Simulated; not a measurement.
## Polymorphs of HoZnO2

Computed with an electronic-structure code, DFT PBE, scalar-relativistic, plane waves, PAW, and for the lanthanide a 4f-in-core norm-conserving potential. Settings: cutoff 690 eV, Γ-centred meshes spaced at most about 0.3 Å⁻¹, and about 0.25 Å⁻¹ or finer for metals (2π included), Gaussian smearing. No spin polarisation.

The zero of energy is the elements' standard structures at the same level (O₂ as a molecule); no fitted shifts are applied.

Temperature and zero-point effects are left out. The comparison covers the computed candidates alone. In P-6m2, P4/mmm at 13.0 Å³/atom, P4/mmm at 12.4 Å³/atom, P6/mmm, I4/mmm an odd number of valence electrons (the lanthanide is held trivalent, its 4f shell in the core) allows no gap without spin; another valence of the lanthanide, a larger cell or a magnetic state could open one.

Invented guesses were relaxed alike, and ends that match in structure were merged. ΔE counts from the first row. Coordination counts O atoms around Ho and Zn (those within 1.25 times the shortest such distance or 1.15 times the sum of covalent radii, 1.27 where that leaves under three; the shortest distance is added where it exceeds 1.18 times the sum of covalent radii). The ends were matched against large subsets of the Crystallography Open Database and the Materials Project, so a missing match doesn't prove that a structure is unreported.

| # | reached from | type and space group | atoms | Å³/atom | coordination | ΔE (meV/atom) | gap on mesh (eV) | in databases |
| --- | --- | --- | --- | --- | --- | --- | --- | --- |
| 1 | TaInSe2 type (P-6m2) | P-6m2 (No. 187) | 4 | 15.6 | Ho 6, Zn 2 | 0 | 0.00 | no match |
| 2 | NaCeS2 type (P4/mmm) | P4/mmm (No. 123) | 4 | 13.0 | Ho 6, Zn 6 from 2.3 Å | 83 | 0.00 | no match |
| 3 | HoFeC2 type (Amm2), changed on relaxing | P4/mmm (No. 123) | 4 | 12.4 | Ho 8, Zn 4 | 122 | 0.00 | no match |
| 4 | random cell | P6/mmm (No. 191) | 4 | 28.0 | Ho 2, Zn 2 | 783 | 0.00 | no match |
| 5 | random cell | I4/mmm (No. 139) | 4 | 23.6 | Ho 2, Zn 2 | 871 | 0.00 | no match |

The lowest: Space group P-6m2 (No. 187), hexagonal, a = 3.350 Å, c = 6.434 Å. Ho has 6 O at 2.29 Å; Zn is surrounded by 2 O at 1.99 Å; around O lie 1 Zn at 1.99 Å, 3 Ho at 2.29 Å and 1 O at 2.45 Å. Its energy over the elements is −2.13 eV/atom. A negative formation energy is needed for stability but isn't enough: competing phases decide. An observed structure of this formula, if there is one, may be missing.

```cif
data_structure
_symmetry_space_group_name_H-M 'P-6m2'
_symmetry_Int_Tables_number 187
_cell_length_a 3.3498
_cell_length_b 3.3498
_cell_length_c 6.4343
_cell_angle_alpha 90.000
_cell_angle_beta 90.000
_cell_angle_gamma 120.000
_cell_volume 62.53
loop_
_atom_site_label
_atom_site_type_symbol
_atom_site_symmetry_multiplicity
_atom_site_Wyckoff_symbol
_atom_site_fract_x
_atom_site_fract_y
_atom_site_fract_z
_atom_site_occupancy
Ho1 Ho 1 f 0.66667 0.33333 0.50000 1
Zn1 Zn 1 c 0.33333 0.66667 0.00000 1
O1 O 2 h 0.33333 0.66667 0.69008 1
```

The second: Space group P4/mmm (No. 123), tetragonal, a = 3.360 Å, c = 4.603 Å. Ho has 6 O at 2.30–2.38 Å and 8 Zn at 3.31 Å; Zn is surrounded by 6 O at 2.30–2.38 Å and 8 Ho at 3.31 Å; around O on its first site lie 2 Zn at 2.30 Å and 4 Ho at 2.38 Å; O on its second site is surrounded by 2 Ho at 2.30 Å and 4 Zn at 2.38 Å. Counting O atoms around Ho and Zn, the first has Ho 6, Zn 2 and the second has Ho 6, Zn 6 from 2.3 Å. Cells relaxed within their symmetry can be saddle points.

```yaml
crystal:
  lattice:
    - [3.36015, 0.00000, 0.00000]
    - [0.00000, 3.36015, 0.00000]
    - [0.00000, 0.00000, 4.60345]
  atoms:
    - { symbol: Ho, position: [0.50000, 0.50000, 0.50000] }
    - { symbol: Zn, position: [0.00000, 0.00000, 0.00000] }
    - { symbol: O, position: [0.00000, 0.00000, 0.50000] }
    - { symbol: O, position: [0.50000, 0.50000, 0.00000] }
```

Some types were kept out of the candidates beforehand, so the set may lack a known form.

The lanthanide is trivalent by construction, without f bands, f moments or other valences. The reference runs of the other elements, and any phases without the lanthanide, used 420 eV, which shifts energies against them by under 10 meV/atom. The lanthanide's reference is the lowest of its hcp, dhcp and fcc cells.
